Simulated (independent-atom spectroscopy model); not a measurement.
# GdCBr: X-ray fluorescence

Material: GdCBr, density 5.993 g/cm³ (from a DFT-relaxed cell). Simulated primary fluorescence of a thick homogeneous sample (Sherman equation, xraylib cascade cross sections); no secondary enhancement or detector response. Only a fixed set of main lines is modelled (Kα, Kβ; from Sc Lℓ, Lη, Lα, Lβ1-4,6,15, Lγ1-3; from Gd Mα and Mβ, which are rough), and Siegbahn partners within 80 eV are merged at their weighted mean. Lines under 1 keV or 0.3 % are left out.

Input settings:

```yaml
task: "xrf"
elements: ["Gd", "C", "Br"]
counts: [1, 1, 1]
density: 5.993   # g/cm^3
photon_energy: 12.0   # keV
incidence_angle: 45   # deg
take_off_angle: 45   # deg
```

Conditions: 12 keV photons, incidence 45°, take-off 45° from the surface.

```tsv
energy (keV)	assignment	relative intensity	depth (μm)
1.185	Gd Mα1,2	0.90	0.65
5.362	Gd Lℓ	3.3	3.0
6.050	Gd Lη	1.6	3.7
6.054	Gd Lα1,2	100.0	3.7
6.687	Gd Lβ4	11.7	4.3
6.713	Gd Lβ1	70.2	4.3
6.832	Gd Lβ3	17.2	4.5
6.867	Gd Lβ6	1.2	4.5
7.102	Gd Lβ2,15	21.7	4.7
7.790	Gd Lγ1	9.6	3.4
8.098	Gd Lγ2,3	4.8	3.0
```

The depth is the 1/e sampling depth of each line in this geometry.

No peak is listed for C, Br: its lines are not excited, lie outside the range or fall under the cut.
